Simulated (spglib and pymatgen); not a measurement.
A powder of Ba(CuS)₂ is tetragonal.

Simulated powder pattern, Cu Kα, λ = 1.54184 Å (kinematic, ideal powder, no thermal factors, no anomalous dispersion; the 18 strongest lines at most, above 1 %, up to 2θ = 90°):

```csv
2θ (°),I/Imax (%)
23.87,32
28.22,30
31.23,78
35.50,100
42.59,20
46.55,38
52.97,8.1
54.80,39
55.33,18
57.13,26
58.36,8.4
64.92,11
67.95,12
75.13,7.0
76.67,5.5
77.74,14
79.07,18
84.20,5.4
```

Assign Miller indices and find the cell.

Centring I, a = b = 3.902 Å, c = 12.650 Å, α = β = γ = 90.00°. Lines: 23.87° (101), 28.22° (004), 31.23° (103), 35.50° (112), 42.59° (105), 46.55° (200), 52.97° (211), 54.80° (116), 55.33° (204), 57.13° (213), 58.36° (008), 64.92° (215), 67.95° (220), 75.13° (224), 76.67° (303), 77.74° (208), 79.07° (312), 84.20° (1 1 10). The structure behind the pattern has space group I4/mmm (No. 139); the lines alone need not fix it.

The structure is the DFT-relaxed one (GGA, GGA+U or r2SCAN) of Materials Project entry mp-4255. Worked out with spglib and pymatgen to 0.01 Å.
